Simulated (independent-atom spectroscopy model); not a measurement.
Model calculation of the angle-resolved photoelectron peak ratio of a uniform film on a substrate, with effective attenuation lengths from TPP-2M inelastic mean free paths (nominal band gaps) corrected for elastic scattering by the single-scattering albedo, Dirac-Hartree-Slater cross sections, magic-angle geometry in the dipole approximation. Angles are from the surface normal. Film CdTe (5.61 g/cm³) on Si (2.33 g/cm³), photon energy 5414.7 eV, peaks Te 2p3/2 (film) and Si 1s (substrate).

Attenuation lengths: 1.77 nm for the film peak in the film, 4.99 nm for the substrate peak in the film and 6.42 nm in the substrate.

Problem. The model is R = R∞·[1 − exp(−d/(L_f cos θ))]/exp(−d/(L_s cos θ)), with L_f and L_s the lengths of the film and substrate peaks in the film, and R∞ = 0.6020 the ratio of the two bulk signals. How thick is the film?

| emission angle (°) | film/substrate ratio |
| --- | --- |
| 0 | 27.1 |
| 10 | 28.7 |
| 20 | 34.6 |
| 30 | 48.8 |
| 40 | 86.6 |
| 45 | 131 |
| 50 | 224 |

Solution. d = 19 nm. At normal emission 1 − exp(−d/L_f) = 1.00 and exp(−d/L_s) = 0.0222, which gives R ≈ 27.1.
